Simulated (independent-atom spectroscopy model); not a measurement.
# X-ray reflectivity of Sn / HfN / Ni / Ga₂O₃ / Al₂O₃

Model calculation of the specular X-ray reflectivity by Parratt recursion with Névot-Croce roughness and Henke factors; no beam divergence or background; θ is the grazing angle of incidence, not 2θ. Photon energy 8047.8 eV; layers from the top.

| layer | density (g/cm³) | thickness (nm) | roughness of its top (nm) |
| --- | --- | --- | --- |
| Sn | 6.32 | 2.37 | 0.69 |
| HfN | 12.13 | 5.51 | 0.49 |
| Ni | 8.86 | 8.99 | 0.68 |
| Ga₂O₃ | 5.8 | 20 | 0.55 |
| Al₂O₃ | 3.95 | substrate | 0.73 |

```
θ (°)  log₁₀ R
 0.08    -0.02
 0.11    -0.02
 0.14    -0.03
 0.17    -0.04
  0.2    -0.05
 0.23    -0.06
 0.26    -0.07
 0.29    -0.08
 0.32    -0.10
 0.35    -0.13
 0.38    -0.18
 0.41    -0.28
 0.44    -0.56
 0.47    -0.88
  0.5    -1.18
 0.53    -1.25
 0.56    -1.19
 0.59    -1.38
 0.62    -1.75
 0.65    -2.07
 0.68    -2.46
 0.71    -3.69
 0.74    -3.27
 0.77    -2.91
  0.8    -3.18
 0.83    -3.79
 0.86    -4.08
 0.89    -4.42
 0.92    -3.82
 0.95    -3.41
 0.98    -3.41
 1.01    -3.72
 1.04    -4.20
 1.07    -4.44
  1.1    -4.31
 1.13    -3.90
 1.16    -3.68
 1.19    -3.71
 1.22    -3.93
 1.25    -4.03
```

The reflectivity stays below one half from 0.44° on. Away from its ends the grid shows 4 minima deeper than 0.02 in log₁₀ R, and log₁₀ R is -4.0 at 1.25°. Above the critical angle this step would barely resolve the fastest fringes.
